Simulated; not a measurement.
Rb2NiO2:
```
CELL_PARAMETERS angstrom
     -2.07667     2.07667     6.54455
      2.07667    -2.07667     6.54455
      2.07667     2.07667    -6.54455
ATOMIC_POSITIONS crystal
  Rb 0.34774 0.34774 0.00000
  Rb 0.65226 0.65226 0.00000
  Ni 0.00000 0.00000 0.00000
  O  0.87133 0.87133 0.00000
  O  0.12867 0.12867 0.00000
```
The run started spin-polarised and ended ferromagnetic, with 2.0 μB per cell.

Relaxed with r²SCAN.

Q: Which orbitals make up the states near the band edges in plane-wave PAW r²SCAN?

A: Top 1 eV of the valence band: Ni 3d 58 %, O 2p 30 %, Ni 4s 9 %. Bottom 1 eV of the conduction band: Ni 3d 60 %, O 2p 36 %. Projections are on Löwdin-orthogonalised atomic valence shells; empty p or d shells of many metals are not among them.

Q: Tabulate the density of states.

A: States/eV per cell of 5 atoms, in 0.25 eV bins, energy from the valence-band maximum.

```csv
E (eV),total,O 2p,Ni 3d,Rb 5s
-7.85,0.00,0.00,0.00,0.00
-7.60,0.00,0.00,0.00,0.00
-7.35,0.00,0.00,0.00,0.00
-7.10,0.00,0.00,0.00,0.00
-6.85,0.00,0.00,0.00,0.00
-6.60,0.00,0.00,0.00,0.00
-6.35,0.00,0.00,0.00,0.00
-6.10,0.00,0.00,0.00,0.00
-5.85,0.00,0.00,0.00,0.00
-5.60,0.00,0.00,0.00,0.00
-5.35,0.00,0.00,0.00,0.00
-5.10,0.00,0.00,0.00,0.00
-4.85,3.58,1.84,1.41,0.03
-4.60,0.42,0.21,0.16,0.00
-4.35,11.26,4.43,6.31,0.06
-4.10,0.74,0.21,0.52,0.00
-3.85,0.00,0.00,0.00,0.00
-3.60,0.00,0.00,0.00,0.00
-3.35,0.00,0.00,0.00,0.00
-3.10,0.00,0.00,0.00,0.00
-2.85,0.00,0.00,0.00,0.00
-2.60,3.66,2.40,1.05,0.13
-2.35,7.62,5.17,2.04,0.18
-2.10,8.34,7.83,0.08,0.07
-1.85,4.97,4.51,0.04,0.21
-1.60,10.18,2.26,7.49,0.19
-1.35,4.51,3.49,0.54,0.08
-1.10,2.17,1.21,0.46,0.06
-0.85,3.63,0.81,1.61,0.07
-0.60,5.83,1.96,3.18,0.08
-0.35,12.41,3.97,7.91,0.03
-0.10,0.69,0.13,0.38,0.00
0.15,0.00,0.00,0.00,0.00
0.40,0.00,0.00,0.00,0.00
0.65,0.00,0.00,0.00,0.00
0.90,0.00,0.00,0.00,0.00
1.15,0.00,0.00,0.00,0.00
1.40,0.00,0.00,0.00,0.00
1.65,0.00,0.00,0.00,0.00
1.90,6.29,2.22,3.82,0.09
2.15,1.71,0.67,1.01,0.00
2.40,0.00,0.00,0.00,0.00
2.65,0.00,0.00,0.00,0.00
2.90,0.00,0.00,0.00,0.00
3.15,0.00,0.00,0.00,0.00
3.40,0.07,0.01,0.01,0.04
3.65,0.26,0.03,0.03,0.13
3.90,0.62,0.07,0.06,0.31
4.15,2.22,0.22,0.10,0.96
4.40,3.22,0.31,0.10,1.26
4.65,1.44,0.16,0.07,0.54
4.90,1.32,0.13,0.06,0.33
5.15,1.03,0.09,0.05,0.14
5.40,1.42,0.10,0.05,0.12
5.65,2.35,0.18,0.10,0.21
5.90,2.53,0.19,0.12,0.36
6.15,3.86,0.16,0.07,1.07
6.40,6.48,0.24,0.06,2.01
6.65,4.32,0.19,0.06,1.06
```

Space group I4/mmm. The workflow started from a Materials Project entry (that database holds measured and hypothetical structures alike); the Crystallography Open Database files this formula in space group No. 139, but the cells were not matched. Whether it is the stable phase at ambient conditions was not checked. The r²SCAN relaxation kept the symmetry of its start; whether a distortion lowers the energy is not shown. Magnetic state: ferromagnetic, the only order run, not a proven ground state. The cell computed holds one magnetic atom, so no antiferromagnetic order was within reach. Other orbital occupations within this spin state were not tried. No Hubbard U is applied. Spin–orbit coupling is left out wherever it is not named.

Potentials: the later of the program's two PAW sets.
